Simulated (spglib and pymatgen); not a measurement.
```cif
data_As8Ta4
_chemical_formula_sum 'Ta4 As8'
_space_group_name_H-M_alt 'C2/m'
_space_group_IT_number 12
_space_group_name_Hall '-C 2y'
_cell_length_a 9.36750
_cell_length_b 3.41991
_cell_length_c 7.80057
_cell_angle_alpha 90.000
_cell_angle_beta 119.782
_cell_angle_gamma 90.000
loop_
_atom_site_label
_atom_site_type_symbol
_atom_site_symmetry_multiplicity
_atom_site_Wyckoff_symbol
_atom_site_fract_x
_atom_site_fract_y
_atom_site_fract_z
_atom_site_occupancy
Ta1 Ta 4 i 0.15749 0.00000 0.19616 1
As1 As 4 i 0.13975 0.00000 0.52784 1
As2 As 4 i 0.40565 0.00000 0.10592 1
```

Which lines does a powder of this crystal give with neutron radiation (λ = 1.5401 Å)?

Simulated powder pattern, neutron, λ = 1.5401 Å (kinematic, ideal powder, no thermal factors, coherent scattering alone; the 30 strongest lines at most, above 1 %, up to 2θ = 90°):

```tsv
2θ (°)	d (Å)	I/Imax (%)	hkl
33.55	2.668	100	(111)
34.53	2.594	23	(-2 0 3)
34.92	2.567	35	(-1 1 2)
38.68	2.325	26	(-4 0 2)
39.15	2.298	31	(-3 1 1)
39.90	2.257	38	(003)
40.35	2.233	25	(-3 1 2)
42.51	2.124	42	(310)
42.53	2.123	20	(-4 0 3)
42.75	2.113	28	(112)
44.53	2.033	37	(400)
45.82	1.978	56	(-3 1 3)
53.53	1.710	45	(020)
55.46	1.655	22	(203)
65.28	1.428	16	(-2 2 3)
67.60	1.384	14	(114)
67.97	1.378	21	(-4 2 2)
68.81	1.363	31	(023)
69.55	1.350	15	(-6 0 5)
70.65	1.332	18	(-4 2 3)
71.51	1.318	22	(511)
72.10	1.308	35	(420)
76.35	1.246	47	(-7 1 3)
80.71	1.189	27	(223)
80.75	1.189	36	(-5 1 6)
82.72	1.165	17	(115)
84.80	1.142	18	(-8 0 2)
85.55	1.134	24	(-1 1 6)
88.73	1.101	23	(131)
88.88	1.100	28	(710)
```

Coordinates from mp-12561 of the Materials Project (computed, not measured). Worked out with spglib and pymatgen to 0.01 Å.
